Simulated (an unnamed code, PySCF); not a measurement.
Question: Find candidates with mean static polarisability 17 to 24 bohr³ (B3LYP/def2-TZVPD, PySCF); atomisation energy De 490 to 740 kJ/mol (CCSD(T)/CBS(def2-TZVPPD,def2-QZVPPD), the unnamed code).

Answer: One answer among several that fit: 

```csv
substance,mean static polarisability,atomisation energy De,conditions
H2Be (SMILES [BeH2]),20.8 bohr³,618.1 kJ/mol,"gas phase, geometry PBE-D3(BJ)/def2-TZVPD; geometry B3LYP-D3(BJ)/def2-TZVP (unnamed code). Frozen core, no spin-orbit coupling"
```

Stability and synthesis are not judged here.
